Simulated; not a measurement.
input.yaml:

```yaml
crystal:
  lattice:
    - [0.0, 3.0702745048, 3.0702745048]
    - [3.0702745048, 0.0, 3.0702745048]
    - [3.0702745048, 3.0702745048, 0.0]
  atoms:
    - { symbol: Ag, position: [0.0, 0.0, 0.0] }
    - { symbol: At, position: [0.5, 0.5, 0.5] }
basis:
  ecutwfc: 600
  ecutrho_ratio: 5
kpoints:
  mp_grid: { grid: [6, 6, 6] }
hamiltonian:
  xc: pbesol
scf:
  occupations: { method: gaussian, width: 0.05 }
output:
  forces: true
  stress: true
  eigenvalues: true
```

Launched as:
```sh
dft run input.yaml --threads 4 --pin off --max-ram 4096MiB --backend cpu --events-out ev --progress --plain --runs-dir out
```

This is a trial structure made by placing the elements on a prototype's sites, so it needn't be the stable form.

Predict the main results.

Pressure 0.0 GPa, gap on the mesh zero (metallic) (PBEsol, scalar-relativistic).

What the program printed, in part:

```
Warning: basis.ecutwfc = 600 eV is below the records' recommended 620 eV, and the density's cutoff is lower with it unless basis.ecutrho_ratio is high enough to keep the records' density cutoff: compare with a run at a higher cutoff
Pseudopotentials: kind: paw
Pseudopotential: Ag, paw, valence charge 19, recommended cutoff 420 eV (normal), Ag.paw
Pseudopotential: At, paw, valence charge 25, recommended cutoff 620 eV (normal), At.paw
Crystal: 2 atoms, lattice volume = 57.884 Å³
Basis set: ecut = 600 eV, 1917 PW (Γ), exchange–correlation on 80×80×80 points (8 copies of the dense FFT grid, shifted against one another)
Bands: 27, of which v1, the nominal top of the filled ones, is band 22 counted from 1 (21 counted from 0)
Symmetry: 48 space group operations
Space group: Fm-3m (ITA 225), of the structure as read, at distance tolerance 3.9e-5 Å
k-points: 16 of 216
Initial density: superposition of atomic densities (chi_scale 0.1, normalization cell, long waves kept (reshape's long-wave potential 0.00 eV rms))
Initial wavefunctions: pseudopotential atomic-orbital guess
Functional: x = pbesol(κ = 0.804, μ = 0.12346), c = pbesol(β = 0.046)
```

SCF trace (energy estimate counted from the last row):
```
iteration   ΔE (eV)  density residual (eV)
        1    -0.087                2.50e-1
        2    -0.008                3.61e-2
        3  -2.5e-05                2.27e-3
        4  -2.5e-04                9.95e-4
        5   2.8e-05                8.08e-6
        6     0.000                1.23e-7
        7     0.000                4.54e-9
```

```
SCF 1 converged in 7 iterations: F = -25114.547246 eV  dr2 = 4.54e-9
SCF converged after 7 iterations
Free energy (F): -25114.547246 eV
E sigma→0 (E₀):  -25114.546570 eV
Entropy (-TS):   -0.001351 eV (-0.676 meV/atom)
Fermi energy:    11.535786 eV
--- Per-component energies (eV) ---
  E_band       = -1464.226007
  E_kinetic    = 1402.554749
  E_local      = -10444.691474  (includes V_loc(G=0)·N_el)
  E_nonlocal   = 2097.525281
  E_hartree    = 3675.051811
  E_xc         = -439.899178
  E_vxc        = -535.374082  (∫ρ·V_xc dr)
  E_paw        = -14891.477308  (= ΣΔE_a)
  E_vpaw       = -1334.337439  (= ΣTr[D̂ρ^β])
  E_aug_tail   = -0.000061  (compensation charges beyond the density's cutoff)
  E_ewald      = -6514.342750
  E_core_change = 0.733037  (= ΣΔE_core)
  E_smearing   = -0.001351  (= −TS)
--- Forces (eV/Å), atoms counted from 1 ---
  atom   1  Ag     0.00000000     0.00000000     0.00000000
  atom   2  At     0.00000000     0.00000000     0.00000000
--- Stress (GPa, compression-positive) ---
       -0.046896       0.000000       0.000000
        0.000000      -0.046896       0.000000
        0.000000       0.000000      -0.046896
  P = ⅓ Tr σ = -0.0469 GPa (-0.469 kbar)
--- Band table (eV; the first three rows and the last of 16) ---
  k-point 0: bands = ["-169.8427", "-100.1421", "-100.1421", "-100.1421", "-79.4738", "-43.0098", "-43.0098", "-43.0098", "-23.1885", "-23.1885", "-23.1841", "-23.1841", "-23.1841", "-3.7959", "7.8107", "7.8107", "7.8483", "7.8483", "7.8483", "10.2216", "10.2216", "10.2216", "11.3211", "19.4375", "19.4376", "19.4376", "19.5052"]
  k-point 1: bands = ["-169.8427", "-100.1421", "-100.1421", "-100.1421", "-79.4737", "-43.0099", "-43.0098", "-43.0098", "-23.1883", "-23.1883", "-23.1839", "-23.1836", "-23.1836", "-3.6883", "7.5440", "7.5440", "7.6076", "7.8937", "7.8937", "8.7828", "10.5861", "10.5861", "13.0839", "17.6988", "18.4610", "18.4610", "19.4422"]
  k-point 2: bands = ["-169.8427", "-100.1421", "-100.1421", "-100.1421", "-79.4737", "-43.0102", "-43.0099", "-43.0099", "-23.1880", "-23.1880", "-23.1834", "-23.1825", "-23.1825", "-3.4564", "6.5052", "7.1364", "7.1364", "7.9950", "7.9950", "8.3893", "11.2165", "11.2165", "14.0888", "17.0252", "17.0252", "17.1607", "19.8466"]
  k-point 15: bands = ["-169.8427", "-100.1421", "-100.1421", "-100.1421", "-79.4737", "-43.0102", "-43.0101", "-43.0100", "-23.1890", "-23.1870", "-23.1840", "-23.1816", "-23.1804", "-3.2547", "7.1611", "7.1732", "7.4510", "8.1389", "8.1643", "8.3537", "8.7340", "9.1239", "13.4175", "17.3885", "18.0058", "19.4881", "21.6737"]
```

These numbers lack spin–orbit coupling. The cutoff lies a little under the one recommended for one of the datasets. The k-mesh is coarse, so small energy differences aren't converged.

Cost: of two timed runs behind this (PBEsol single point; inputs of 2 atoms), the shorter took 0.72 s of wall time and the longer 6.5 s, on 4 threads (processor not recorded). The program was a development build.
